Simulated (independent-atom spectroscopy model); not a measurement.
Peak areas are calculated for a homogeneous solid (computed cross sections, dipole angular factors, TPP-2M paths, tabulated binding energies of the elements, no chemical shifts). The TPP-2M gap parameter is set to 0, which shortens the paths if the solid is an insulator. Listed are full shells bound by more than 14 eV, with kinetic energy above 150 eV and area above 1 % of the strongest (a doublet is listed only if both partners pass the cuts on binding and kinetic energy, and then whole if its stronger partner passes 1 %); Auger lines and the 2s levels of N, O and F are left out, and shallow levels are bands in real solids. Conditions: photon energy 1486.7 eV, 45° between source and analyser; density 1.78 g/cm³.

Q: Every element of the compound shows at least one peak. Which elements are present, and in what ratio?

```tsv
binding energy (eV)	relative intensity
54.7	4.2
188.0	100.0
```

In this model the signal per atom, relative to the largest, is 0.127 for the peak at 54.7, 1.00 for the peak at 188.0.

A: LiB₃. Assignments: 54.7 Li 1s, 188.0 B 1s. Intensity over signal per atom gives Li 4.2/0.127 ≈ 33, B 100.0/1.00 ≈ 100, in the ratio 1 : 3.
